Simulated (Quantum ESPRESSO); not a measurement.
pw.x input (Quantum ESPRESSO 7.5; PBE, PseudoDojo standard norm-conserving files, scalar-relativistic):

```
&CONTROL
  calculation = 'scf'
  pseudo_dir = './pseudo'
  outdir = './out'
  tprnfor = .true.
  tstress = .true.
/
&SYSTEM
  ibrav = 0
  nat = 4
  ntyp = 3
  ecutwfc = 84.0
  ecutrho = 336.0
  occupations = 'smearing'
  smearing = 'fd'
  degauss = 0.002
  nbnd = 17
/
&ELECTRONS
  conv_thr = 4e-10
/
ATOMIC_SPECIES
N 14.0070 N.upf
Al 26.9815 Al.upf
Ga 69.7230 Ga.upf
CELL_PARAMETERS angstrom
  3.142973914000   0.000000000000   0.000000000000
  0.000000000000   3.142973914000   0.000000000000
  0.000000000000   0.000000000000   4.423892966000
ATOMIC_POSITIONS crystal
N   0.500000000000   0.000000000000   0.739552870700
N   0.000000000000   0.500000000000   0.260447129300
Al   0.500000000000   0.500000000000   0.500000000000
Ga   0.000000000000   0.000000000000   0.000000000000
K_POINTS automatic
8 8 6 0 0 0
```

End of the output:

```

[...]
     the Fermi energy is    10.2264 ev
!    total energy              =    -199.34376498 Ry
     estimated scf accuracy    <          5.1E-11 Ry
     smearing contrib. (-TS)   =       0.00000000 Ry
     internal energy E=F+TS    =    -199.34376498 Ry
     The total energy is F=E-TS. E is the sum of the following terms:
     one-electron contribution =     -75.11386447 Ry
     hartree contribution      =      59.63563693 Ry
     xc contribution           =     -56.63216106 Ry
     ewald contribution        =    -127.23337638 Ry
     convergence has been achieved in  11 iterations
     Forces acting on atoms (cartesian axes, Ry/au):
     atom    1 type  1   force =     0.00000000    0.00000000   -0.00638380
     atom    2 type  1   force =     0.00000000    0.00000000    0.00638380
     atom    3 type  2   force =     0.00000000    0.00000000    0.00000000
     atom    4 type  3   force =     0.00000000    0.00000000    0.00000000
     Total force =     0.009028     Total SCF correction =     0.000009
     Computing stress (Cartesian axis) and pressure
          total   stress  (Ry/bohr**3)                   (kbar)     P=       47.42
   0.00031831  -0.00000000   0.00000000           46.82       -0.00        0.00
  -0.00000000   0.00031831   0.00000000           -0.00       46.82        0.00
   0.00000000   0.00000000   0.00033050            0.00        0.00       48.62
```
In a gapped system the printed Fermi energy is only some level inside the gap.

Spin-orbit coupling is not included.

Geometry relaxed with PBEsol.
